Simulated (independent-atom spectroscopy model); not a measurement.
# K₂MnF₄: calculated X-ray and electron spectroscopy data

Density 3.047 g/cm³ (from a DFT-relaxed cell); formula mass 209 g/mol; mass fractions K 37.4 %, Mn 26.3 %, F 36.3 %.

**X-ray optical constants.** With n = 1 − δ + iβ, δ and β are computed by summing Henke factors over the formula unit; they are rough near edges. The attenuation length counts photoabsorption alone, and no critical angle is given where β exceeds 0.3 δ.

```tsv
hν (eV)	δ	β	attenuation length (μm)	critical angle (°)
91.84	3.670e-02	1.868e-02	0.0575	–
524.9	1.611e-03	4.994e-04	0.376	–
929.7	6.443e-04	2.197e-04	0.483	–
1253.6	3.774e-04	7.788e-05	1.01	1.57
3050	6.225e-05	2.943e-06	11.0	0.639
3330	5.136e-05	2.114e-06	14.0	0.581
6930.3	1.235e-05	8.501e-07	16.7	0.285
11000	5.006e-06	1.533e-07	58.5	0.181
17479.3	1.977e-06	2.574e-08	219	0.114
19000	1.672e-06	1.857e-08	280	0.105
22162.9	1.227e-06	1.013e-08	439	0.0897
```

The total electron density is 0.869 per Å³.

**Photon attenuation.** Computed as the mass-weighted sum of elemental attenuation coefficients from the Elam tables.

```
hν (keV)  μ/ρ (cm²/g)  half-value layer (mm)  photo (%)  coherent (%)  incoherent (%)
       5        249.5                0.00912       99.4           0.6             0.0
    12.1        42.72                 0.0532       98.4           1.3             0.3
      15        23.47                 0.0969       97.6           1.9             0.5
   17.48        15.25                  0.149       96.8           2.4             0.8
      20        10.42                  0.218       95.9           2.9             1.3
      40        1.511                   1.51       83.8           6.7             9.5
     300       0.1052                   21.6        2.4           2.4            95.1
     405      0.09196                   24.7        1.2           1.5            97.3
     594      0.07750                   29.4        0.5           0.9            98.6
   661.7      0.07374                   30.8        0.4           0.7            98.9
```

**Photoelectron survey.** Simulated survey. Each area is atoms × Dirac-Hartree-Slater cross section × dipole angular factor (unpolarised light) × TPP-2M mean free path, with flat transmission and tabulated elemental binding energies, so there are no chemical shifts. The TPP-2M gap parameter is set to 0, which shortens the paths if the solid is an insulator. Listed are full shells bound by more than 14 eV, with kinetic energy above 150 eV and area above 1 % of the strongest (a doublet is listed only if both partners pass the cuts on binding and kinetic energy, and then whole if its stronger partner passes 1 %); Auger lines and the 2s levels of N, O and F are left out, and shallow levels are bands in real solids.

Conditions: photon energy 1486.7 eV, 54.7° between source and analyser.

Peaks as binding energy (eV) (assignment, relative intensity): 18.3 (K 3p, 6.5), 34.8 (K 3s, 5.1), 47.2 (Mn 3p, 12.5), 82.3 (Mn 3s, 5.9), 294.6 (K 2p3/2, 40.0), 297.3 (K 2p1/2, 20.5), 378.6 (K 2s, 33.6), 638.7 (Mn 2p3/2, 52.5), 649.9 (Mn 2p1/2, 26.9), 685.4 (F 1s, 100.0), 769.1 (Mn 2s, 22.2).

**X-ray fluorescence.** Calculated with the Sherman equation for a thick sample under monochromatic light: primary fluorescence only, ideal detector. Only a fixed set of main lines is modelled (Kα, Kβ; from Sc Lℓ, Lη, Lα, Lβ1-4,6,15, Lγ1-3; from Gd Mα and Mβ, which are rough), and Siegbahn partners within 80 eV are merged at their weighted mean. Lines under 1 keV or 0.3 % are left out.

Conditions: 59.54 keV photons, incidence 90°, take-off 30° from the surface.

| energy (keV) | assignment | relative intensity | depth (μm) |
| --- | --- | --- | --- |
| 3.313 | K Kα1,2 | 18.9 | 6.9 |
| 3.590 | K Kβ1,3 | 2.7 | 8.6 |
| 5.895 | Mn Kα1,2 | 100.0 | 10 |
| 6.490 | Mn Kβ1,3 | 17.4 | 13 |

The depth is the 1/e sampling depth of each line in this geometry.
